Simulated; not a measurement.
Relaxed YN (rock salt):

```yaml
crystal:
  lattice:
    - [0.00000, 4.89567, 4.89567]
    - [2.44784, 0.00000, 2.44784]
    - [2.44784, 2.44784, 0.00000]
  atoms:
    - { symbol: N, position: [0.00000, 0.00000, 0.00000] }
    - { symbol: N, position: [0.50000, 0.00000, 0.00000] }
    - { symbol: Y, position: [0.25000, 0.50000, 0.50000] }
    - { symbol: Y, position: [0.75000, 0.50000, 0.50000] }
```

A phonon eigenvector at L = (0.5, 0.0, 0.0) is frozen into this cell: atom i moves by Q times the vector below, so Q is the largest atomic displacement, in Å. The cell is held. (q is in reciprocal vectors of the primitive cell; the cell shown is doubled to hold the pattern.)

| atom | x | y | z |
|---|---|---|---|
| Y3 | 0.577 | -0.577 | -0.577 |
| Y4 | -0.577 | 0.577 | 0.577 |

Atoms not listed stay in place.

Level of theory: r2SCAN (plane waves to 500 eV, PAW, scalar-relativistic). k mesh 6×12×12 (Γ-centred), Fermi-Dirac smearing 0.05 eV. The energy includes the smearing's −TS. Compression counts positive. YN is run without spin polarisation. YN was relaxed with its symmetry unable to fall. The zero of ΔE is the undisplaced structure.

```tsv
Q (Å)	ΔE (meV/cell)	−dE/dQ from forces (eV/Å)	P (GPa)
-0.180	1006	10.953	3.64
-0.150	703	9.249	2.54
-0.120	452	7.475	1.64
-0.090	255	5.648	0.93
-0.060	114	3.785	0.41
-0.030	28	1.898	0.10
0.000	0	0.000	0.00
0.030	28	-1.898	0.10
0.060	114	-3.785	0.41
0.090	255	-5.648	0.93
0.120	452	-7.475	1.64
0.150	703	-9.249	2.54
0.180	1006	-10.953	3.64
```

Read from the data:

| Property | Result |
|---|---|
| Energy at Q = 0.180 Å | 1006 meV/cell |
| Space group of the distorted cell | R-3m (No. 166), lowered from Fm-3m |
| Symmetry of the curve | even: the same for both signs |
| Shape of the curve | a single well with its minimum at or next to zero displacement |
| Harmonic wavenumber from the curvature (finite differences) | 311 cm⁻¹ |
| Wavenumber by perturbation theory (DFPT, on another k mesh) | 311 cm⁻¹ |

(A displaced cell: forces are minus the slopes of the energy, force constants its curvatures, and phonons follow from these.)
